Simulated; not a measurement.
Ge:
```cif
data_Ge4
_chemical_formula_sum 'Ge4'
_space_group_name_H-M_alt 'I41/amd :1'
_space_group_IT_number 141
_space_group_name_Hall 'I 4bw 2bw -1bw'
_cell_length_a 5.06984
_cell_length_b 5.06984
_cell_length_c 2.78409
_cell_angle_alpha 90.000
_cell_angle_beta 90.000
_cell_angle_gamma 90.000
loop_
_atom_site_label
_atom_site_type_symbol
_atom_site_symmetry_multiplicity
_atom_site_Wyckoff_symbol
_atom_site_fract_x
_atom_site_fract_y
_atom_site_fract_z
_atom_site_occupancy
Ge1 Ge 4 b 0.00000 0.00000 0.50000 1
```
(The calculation used a cell of 2 atoms; values per cell refer to that cell.)

Relaxed with LDA.

**Question.** Decompose the optical modes at the zone centre into irreducible representations, and say which are infrared and Raman allowed.

**Answer.** Point group 4/mmm: Γ_opt = B1g + Eg. Infrared: none. Raman: B1g, Eg.

**Question.** Assign frequencies (DFPT, LDA in a plane-wave PAW code).

**Answer.** B1g 75, Eg 180 cm⁻¹.

Subscripts of B labels follow the axes of the standard setting.

Space group I4_1/amd (β-Sn type). This is a known high-pressure phase of the composition, computed here at zero pressure and temperature. Symmetry was held in the LDA relaxation; of distortions, only those at the zone centre were tested. As this level gives no gap, phonon frequencies hold no LO–TO term and depend on the k-mesh and smearing (Fermi–Dirac, 0.1 eV here).

Potentials: the earlier of the program's two PAW sets. The files were generated under PBE; for other functionals the program regenerates the frozen cores, and for LDA and PBEsol the local potential too.
